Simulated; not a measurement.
ZrC (anti-NiAs type, with C on the Ni site and Zr on the As site, P6_3/mmc) at seven volumes, DFT-LDA with PAW potentials, shape and atoms relaxed at each. One row is withheld.

```
V (Å³/atom)  P (GPa)
-----------  -------
11.357         27.97
11.731         17.19
12.106          7.94
12.480          0.00
12.854         -6.81
13.229        -12.64
13.603             ?
```

Problem. Fit the shown pressures and predict the withheld one.

Solution. Third-order Birch–Murnaghan: P = (3/2)B₀(x^(7/2) − x^(5/2))[1 + (3/4)(B′ − 4)(x − 1)] with x = (V₀/V)^(2/3). Least squares on the six rows gives V₀ = 12.480 Å³/atom, B₀ = 244.6 GPa, B′ = 4.08. At V = 13.603, x = 0.9442 and P = -17.68 GPa. The run itself gave -17.65 GPa.

The first step of the workflow began from a Materials Project structure, measured or hypothetical; the Crystallography Open Database copy checked does not list it. It is not the phase usual at ambient conditions (space group No. 225). The LDA relaxation kept the symmetry of its start; whether a distortion lowers the energy is not shown. No spin polarisation was allowed.

Potentials: the later of the program's two PAW sets.
